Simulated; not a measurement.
Relaxed hypothetical BiB (zinc blende):

```
BiB
1.0
    0.00000     5.45563     5.45563
    2.72781     2.72781     5.45563
    2.72781     2.72781     0.00000
Bi B
2 2
Cartesian
  4.09172   9.54735   9.54735
  4.09172   6.81953   6.81953
  0.00000   0.00000   0.00000
  2.72781   5.45563   2.72781
```

The atoms are displaced by Q × the pattern below (from a DFPT mode at X = (0.5, 0.5, 0.0), largest move 1; Q in Å), at fixed cell. It is one choice among 2 degenerate patterns. (q is in reciprocal vectors of the primitive cell; the cell shown is doubled to hold the pattern.)

| atom | x | y | z |
|---|---|---|---|
| Bi1 | 0.000 | -1.000 | 0.000 |
| Bi2 | 0.000 | 1.000 | 0.000 |
| B3 | -0.827 | 0.000 | 0.000 |
| B4 | 0.827 | 0.000 | 0.000 |

The numbers are results of PBEsol (plane waves to 420 eV, PAW, scalar-relativistic), not measurements. k mesh 10×10×10 (Γ-centred), Fermi-Dirac smearing 0.05 eV. Energies are smeared free energies. BiB was placed on the zincblende prototype; in this space group it isn't among the measured cells at hand, so it is a hypothetical phase, unless it forms under other conditions. BiB was relaxed with its symmetry unable to fall. Spin-orbit coupling is left out, though Bi is heavy. ΔE is measured from the undisplaced structure.

```
Q (Å)    ΔE (meV/cell)
-------  -------------
-0.1000           56.1
-0.0833       withheld
-0.0667           24.9
-0.0500           14.0
-0.0333            6.2
-0.0167            1.6
0.0000             0.0
0.0167             1.6
0.0333             6.2
0.0500            14.0
0.0667            24.9
0.0833        withheld
0.1000            56.1
```

Q: Fit an even polynomial form (powers 2, 4) to the given rows and predict ΔE at Q = -0.0833.

A: Least squares on the 11 given rows: ΔE = (5591)·Q² + (1867)·Q⁴, in meV/cell with Q in Å; root-mean-square residual 0.02 meV/cell. At -0.0833 the fit gives 38.9 meV/cell; the calculation gives 39.0 meV/cell, so the interpolation is off by -0.1 (-0.3 %). The quadratic term alone would give 38.8 meV/cell. The well is almost harmonic over this range, and the quartic term is too small for these energies to settle its size or even its sign.

(A displaced cell: forces are minus the slopes of the energy, force constants its curvatures, and phonons follow from these.)
